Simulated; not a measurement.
LiNbO$_{3}$ in space group R3c (No. 161; Li on 6a, Nb on 6a, O on 18b) at seven volumes, plane-wave PAW PBEsol, shape and atoms relaxed at each. One row is withheld.

```csv
V (Å³/atom),P (GPa),gap on the k-mesh (eV)
9.575,13.24,3.64
9.890,8.11,3.61
10.206,3.70,3.57
10.521,-0.01,3.52
10.837,?,?
11.153,-5.47,3.44
11.468,-7.20,3.41
```

Problem. Fit the shown pressures and predict the withheld one.

Solution. Third-order Birch–Murnaghan: P = (3/2)B₀(x^(7/2) − x^(5/2))[1 + (3/4)(B′ − 4)(x − 1)] with x = (V₀/V)^(2/3). Least squares on the six rows gives V₀ = 10.526 Å³/atom, B₀ = 108.2 GPa, B′ = 5.53. At V = 10.837, x = 0.9808 and P = -2.91 GPa. The run itself gave -3.07 GPa.

Problem. Do the same for the gap.

Solution. A parabola in y = ln(V/V₀) gives E_g = 3.52 + (-1.3)y + (-1)y² eV; at y = 0.0291 the fit, before its coefficients are rounded, gives 3.49 eV. The run gave 3.47 eV.

The PBEsol relaxation kept the symmetry of its start. The run is not spin-polarised. Spin–orbit coupling is left out wherever it is not named.

Potentials: the earlier of the program's two PAW sets. The files were generated under PBE; for other functionals the program regenerates the frozen cores, and for LDA and PBEsol the local potential too.
